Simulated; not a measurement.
LaN (rock salt), relaxed and computed with several functionals (plane waves, PAW).

```csv
functional,a (Å),gap (eV),ΔH_f (eV/atom),B₀ by P(V) fit (GPa)
r²SCAN,5.305,0.20,-1.51,130
PBEsol,5.252,none,-1.36,129
PBE,5.311,none,-1.26,121
```

Standing as an ambient phase not checked: LaN, rock salt. Unstable at this level: LaN, rock salt with PBEsol. All cells were relaxed under the symmetry of their starts (and spin orders); stability against distortions was not tested throughout. Scalar-relativistic: spin–orbit coupling is off unless named, which matters more the heavier the elements.

Potentials: the earlier of the program's two PAW sets. The files were generated under PBE; for other functionals the program regenerates the frozen cores, and for LDA and PBEsol the local potential too.

The program is a plane-wave DFT code.

Formation energies count from the lowest solids of the elements computed at the same level, not from gases.
